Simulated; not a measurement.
A: hypothetical PbS (space group P6_3/mmc), a = b = 5.001 Å, c = 5.982 Å, α = β = 90.00°, γ = 120.00°
B: Ti$_{3}$Al (D019 type, space group P6_3/mmc), a = 5.747 Å, b = 5.747 Å, c = 4.632 Å, α = 90.00°, β = 90.00°, γ = 120.00°
C: ZrB$_{2}$ (AlB2 type, space group P6/mmm), a = b = 3.1677 Å, c = 3.5503 Å, α = β = 90.00°, γ = 120.00°
D: ZnSiP₂ (chalcopyrite), a = b = 5.378 Å, c = 10.466 Å, α = β = γ = 90.00°

Scan: energy against volume (even scaling of the relaxed cell, symmetry kept). One method and one kind of scan serve all of them; meshes and ranges differ. All were relaxed with their symmetry unable to fall. PbS was placed on the wurtzite prototype; in this space group it isn't among the measured cells at hand, so it is a hypothetical phase, unless it forms under other conditions; the measured ambient cells at hand have space group No. 225. Relaxed ZnSiP2 has the space group of a phase filed in the COD or a table of measured cells, and wasn't matched to it further. Spin-orbit coupling is left out. The relaxation of PbS began in P6_3mc and ended in this group. Ti3Al is run without spin polarisation. ZrB2 is run without spin polarisation.

Put the candidates in order of bulk modulus at fixed cell shape (fitted), lowest first, for r2SCAN (plane waves to 500 eV, PAW, scalar-relativistic).

A (44.7 GPa), D (93.6 GPa), B (121 GPa), C (243 GPa)

(Under strain, the slope of the energy per volume gives the stress and its curvature an elastic modulus.)
